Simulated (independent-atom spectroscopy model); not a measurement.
Model calculation of the specular X-ray reflectivity by Parratt recursion with Névot-Croce roughness and Henke factors; no beam divergence or background; θ is the grazing angle of incidence, not 2θ. Photon energy 8047.8 eV (λ = 1.5406 Å).

Question: A film of HfN lies on SiC (density 3.21 g/cm³, roughness 0.25 nm). What thickness, density and surface roughness give this curve?

| θ (°) | log₁₀ R |
| --- | --- |
| 0.08 | -0.01 |
| 0.11 | -0.02 |
| 0.14 | -0.02 |
| 0.17 | -0.03 |
| 0.2 | -0.03 |
| 0.23 | -0.04 |
| 0.26 | -0.04 |
| 0.29 | -0.05 |
| 0.32 | -0.06 |
| 0.35 | -0.08 |
| 0.38 | -0.10 |
| 0.41 | -0.13 |
| 0.44 | -0.20 |
| 0.47 | -0.49 |
| 0.5 | -0.69 |
| 0.53 | -1.16 |
| 0.56 | -1.00 |
| 0.59 | -1.54 |
| 0.62 | -1.47 |
| 0.65 | -1.39 |
| 0.68 | -2.03 |
| 0.71 | -1.88 |
| 0.74 | -1.66 |
| 0.77 | -2.12 |
| 0.8 | -2.55 |
| 0.83 | -1.98 |
| 0.86 | -2.08 |
| 0.89 | -2.92 |
| 0.92 | -2.56 |
| 0.95 | -2.22 |
| 0.98 | -2.51 |
| 1.01 | -3.60 |
| 1.04 | -2.70 |
| 1.07 | -2.49 |
| 1.1 | -2.88 |
| 1.13 | -4.07 |
| 1.16 | -2.90 |
| 1.19 | -2.74 |
| 1.22 | -3.17 |
| 1.25 | -4.49 |
| 1.28 | -3.13 |
| 1.31 | -2.97 |
| 1.34 | -3.40 |
| 1.37 | -5.07 |
| 1.4 | -3.36 |
| 1.43 | -3.18 |
| 1.46 | -3.58 |
| 1.49 | -6.09 |
| 1.52 | -3.62 |
| 1.55 | -3.38 |

Answer: The curve was made with thickness 34.3 nm, density 13.21 g/cm³ and roughness 0.61 nm. In a fit the fringe spacing fixes the thickness, the fringe contrast, and the critical angle where the film's is the higher one, the density, and the decay at high angle the roughness. Three successive clear minima on this grid, from 1.25° to 1.49°, give λ/(2Δsin θ) ≈ 37 nm without a refraction correction.
